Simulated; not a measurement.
Ta2N and its competing phases

The calculation used an electronic-structure code, DFT PBE, scalar-relativistic, plane waves, PAW. Settings: cutoff 420 eV, Γ-centred meshes spaced at most about 0.3 Å⁻¹, and about 0.25 Å⁻¹ or finer for metals (2π included), Gaussian smearing. No spin polarisation.

Formation energies are uncorrected and refer to the elements' standard structures at the same level (N₂ as a molecule).

These are static total energies at zero pressure. These runs have no spin–orbit coupling, which can matter for Ta.

The competitors are the elements and 7 reference phases of this chemical system (from databases or known types: Ta2N, Ta3N, Ta3N5, Ta4N3, Ta4N5, Ta5N6, TaN), relaxed at the same level; other known phases may be missing.

The candidate was reached from: random cell.

```
Ta N
1.0
     6.64482    0.00000    0.00000
    -3.32241    5.75458    0.00000
     0.00000    0.00000    2.84623
Ta N
4 2
Direct
  0.50000 0.00000 0.50000
  0.00000 0.50000 0.50000
  0.50000 0.50000 0.50000
  0.00000 0.00000 0.00000
  0.33333 0.66667 0.50000
  0.66667 0.33333 0.50000
```

Question: Where does it stand against these competitors?

Answer: Not the lowest form: another structure of the same formula lies lower. Its formation energy is 0.434 eV/atom. The lowest competing phase at this composition is this:

```csv
phase,space group,source,share of atoms,ΔE_f (eV/atom)
Ta2N,P-31m (No. 162),Materials Project,1.0000,-0.913
```

The candidate lies 1.35 eV/atom above this phase. The candidate matches no cell in the subsets of the Crystallography Open Database and the Materials Project at hand. A phase this far over the hull is unlikely to be made.
